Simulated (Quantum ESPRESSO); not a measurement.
Field gradients of Li6PN from the PAW reconstruction of the field gradient on a scalar-relativistic PBE ground state (a modified build of Quantum ESPRESSO, JTH datasets). The input of pw.x:

```
&CONTROL
  calculation = 'scf'
  prefix = 'x'
  pseudo_dir = './pseudo'
  outdir = './out'
  tprnfor = .true.
/
&SYSTEM
  ibrav = 0
  nat = 8
  ntyp = 3
  ecutwfc = 50
  ecutrho = 200
  occupations = 'fixed'
  nbnd = 18
/
&ELECTRONS
  conv_thr = 1e-11
/
ATOMIC_SPECIES
Li 6.940 Li.GGA_PBE-JTH.UPF
N 14.007 N.GGA_PBE-JTH.UPF
P 30.974 P.GGA_PBE-JTH.UPF
CELL_PARAMETERS angstrom
    3.964239010789     0.000000000000     0.000000000000
   -1.982119505394     3.433131690016     0.000000000000
    0.000000000000     0.000000000000     6.958107112000
ATOMIC_POSITIONS crystal
Li     0.000000000000     0.000000000000     0.250000000000
Li     0.000000000000     0.000000000000     0.750000000000
Li     0.333333333333     0.666666666667     0.554404716700
Li     0.666666666667     0.333333333333     0.406711482100
Li     0.666666666667     0.333333333333     0.093288517900
Li     0.333333333333     0.666666666667     0.945595283300
N      0.333333333333     0.666666666667     0.250000000000
P      0.666666666667     0.333333333333     0.750000000000
K_POINTS automatic
6 6 3 0 0 0
```
The cell was made here from a computed Materials Project entry: one of 2 P replaced by N, cell and atoms relaxed (PBE without dispersion, pw.x of Quantum ESPRESSO, symmetry kept). The parent is Li3P in P6₃/mmc; whether this form has been observed was not checked. The swapped cell is a model, not a known phase. Stability against distortions was not tested.

Vzz is the sum of three terms, each taken along its main axis: the smooth valence density, the ions (nucleus and frozen core) with the augmentation charges of all other spheres, and the all-electron minus smooth density in the atom's own sphere. The split hangs on the datasets.  Cores are frozen. Against all-electron runs on small test molecules, this scheme's |Vzz| missed by +6 % on Li, under 1 % on N. P had no test against all-electron runs.

| site | smooth valence density | ions and other spheres | own sphere | Vzz (a.u.) |
|---|---|---|---|---|
| Li1 (atom 1) | 0.203 | -0.171 | (withheld) | (withheld) |
| Li2 (atom 2) | 0.180 | -0.149 | (withheld) | (withheld) |
| Li3 (atoms 3, 6) | -0.140 | 0.114 | (withheld) | (withheld) |
| N (atom 7) | -0.066 | 0.002 | (withheld) | (withheld) |
| P (atom 8) | 0.023 | -0.005 | (withheld) | (withheld) |

Problem. Fill in the missing entries.

Solution. 
- Li1 (atom 1), own sphere: 0.003
- Li1 (atom 1), Vzz (a.u.): 0.036
- Li2 (atom 2), own sphere: 0.006
- Li2 (atom 2), Vzz (a.u.): 0.037
- Li3 (atoms 3, 6), own sphere: -0.002
- Li3 (atoms 3, 6), Vzz (a.u.): -0.028
- N (atom 7), own sphere: -0.087
- N (atom 7), Vzz (a.u.): -0.152
- P (atom 8), own sphere: 0.297
- P (atom 8), Vzz (a.u.): 0.316
